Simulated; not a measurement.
**Sensitivity of the gradients in KMnAg₃C₆N₆ to the input**

Cell: a measured structure from the Crystallography Open Database (COD), its atoms then relaxed with PBE in this cell.

Space group P312 (No. 149); a = 6.9219, c = 8.1465 Å, γ = 120.00°.

| site | Wyckoff | site symmetry | x | y | z |
| --- | --- | --- | --- | --- | --- |
| K | 1e | 3.2 | 0.6667 | 0.3333 | 0.0000 |
| Mn | 1a | 3.2 | 0.0000 | 0.0000 | 0.0000 |
| Ag | 3k | ..2 | 0.4922 | 0.9843 | 0.5000 |
| C | 6l | 1 | 0.3419 | 0.9934 | 0.2860 |
| N | 6l | 1 | 0.2569 | 0.0039 | 0.1649 |

One atom of each set is listed.

Reference run. Level of theory: DFT, PBE, plane waves and PAW, scalar-relativistic, collinear spin, 420 eV cutoff, Γ-centred 6×6×4 k-points, Fermi–Dirac smearing 0.05 eV. Start moments as typed (μB): 4 on each Mn, none on the rest.

(1) The input is changed as follows: `scf.initial_density.chi_scale`: not typed → 0.0; `hamiltonian.pseudopotentials`: {kind: paw} → {kind: paw, source: dft}; `basis.ecutwfc`: not typed → 250 eV. What happens to V_zz (10²¹ V/m²) and η?

Answers

(1) 

```
site  V_zz reference  η reference  V_zz changed  η changed
   K            0.74         0.00          0.53       0.00
  Mn           -0.24         0.00         -0.23       0.00
  Ag           -28.6         0.04         -29.5       0.03
   C           -5.70         0.05         -4.15       0.06
   N           -6.43         0.05         -3.04       0.05
```

The largest change of V_zz is on N, from -6.43 to -3.04. In per cent, |V_zz| changes by -29 on K, +3 on Ag, -27 on C, -53 on N (all sites that start above 0.5). The changed run reads another set of PAW files. At these positions, which the reference run relaxed to, the changed run has forces up to 3.4 eV/Å, so its atoms aren't at their own equilibrium. Its pressure is 4 GPa, against 0 GPa in the reference run. New warnings: cutoff below recommended. In the changed run the cutoff of 250 eV lies below the one recommended for these PAW files, so its values aren't converged ones.

On the reference run: Without spin–orbit coupling (the program notes it for Ag) the gradients can shift by some per cent, and by up to a factor of two, as the program warns. The database entry as given showed forces above 3 eV/Å or a pressure above 30 GPa, though relaxing it moves no atom far. All moments are parallel here, as the start or the cell imposes; many such compounds order antiparallel, where fields and spin densities carried over to other atoms largely cancel. The magnetic order is the one that the run reached from its start moments, not necessarily the measured one.

Cost: of two timed runs behind this (inputs of 17 atoms), the shorter took 74 s of wall time and the longer 4.6 min, on 2 threads of Arm Neoverse V1. Launch command: `dft run input.yaml --threads 2 --pin off --max-ram 5120MiB --backend cpu --events-out ev --progress --plain --runs-dir out`. The hosts were shared, so the times are rough. The program was a development build.
